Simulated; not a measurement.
BP (NiAs type, space group No. 194) under volume change, the unnamed program at the PBEsol level (PAW), shape and atoms relaxed at each volume.

| V (Å³/atom) | E − E(relaxed) (meV/atom) | P (GPa) |
|---|---|---|
| 9.196 | 49.6 | 18.87 |
| 9.499 | 21.0 | 11.63 |
| 9.802 | 5.0 | 5.40 |
| 10.105 | 0.0 | 0.00 |
| 10.408 | 4.5 | -4.61 |
| 10.711 | 17.0 | -8.56 |
| 11.014 | 36.5 | -11.98 |

What does a third-order Birch–Murnaghan fit give for V₀, B₀ and B′?

V₀ = 10.11 Å³/atom, B₀ = 165 GPa, B′ = 4.0.

Space group P6_3/mmc (NiAs type). The cell is a constructed one: a structure type filled with these elements; neither database checked (COD, Materials Project) lists it. It is not the phase usual at ambient conditions (space group No. 216). Symmetry was held in the PBEsol relaxation. At this level the phase is dynamically unstable (imaginary phonons).

Potentials: the earlier of the program's two PAW sets. The files were generated under PBE; for other functionals the program regenerates the frozen cores, and for LDA and PBEsol the local potential too.
